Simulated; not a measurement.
A starting guess for YPt$_{3}$:

```
CELL_PARAMETERS angstrom
     -2.10662     2.10662     4.69238
      2.10662    -2.10662     4.69238
      2.10662     2.10662    -4.69238
ATOMIC_POSITIONS crystal
  Pt 0.50000 0.50000 0.00000
  Pt 0.75000 0.25000 0.50000
  Pt 0.25000 0.75000 0.50000
  Y  0.00000 0.00000 0.00000
```

Task: What pressure does plane-wave PAW r²SCAN find here?

Result: -19.2 GPa.

Task: Cell and atoms are relaxed under the start's symmetry. What changes?

Result: The volume shrinks by 15.9 % and the energy changes by -248 meV/atom; space group I4/mmm. Structure at the end of this first relaxation, on an 11×11×11 k-mesh:
```
CELL_PARAMETERS angstrom
     -2.03556     2.03556     4.22681
      2.03556    -2.03556     4.22681
      2.03556     2.03556    -4.22681
ATOMIC_POSITIONS crystal
  Pt 0.50000 0.50000 0.00000
  Pt 0.75000 0.25000 0.50000
  Pt 0.25000 0.75000 0.50000
  Y  0.00000 0.00000 0.00000
```

The cell is a constructed one: a structure type filled with these elements; neither database checked (COD, Materials Project) lists it. COD files the formula under space group No. 221. Its standing as an ambient phase is unchecked. The r²SCAN relaxation kept the symmetry of its start; whether a distortion lowers the energy is not shown. No spin polarisation was allowed. Spin–orbit coupling is left out wherever it is not named.

Potentials: the earlier of the program's two PAW sets. The files were generated under PBE; for other functionals the program regenerates the frozen cores, and for LDA and PBEsol the local potential too.
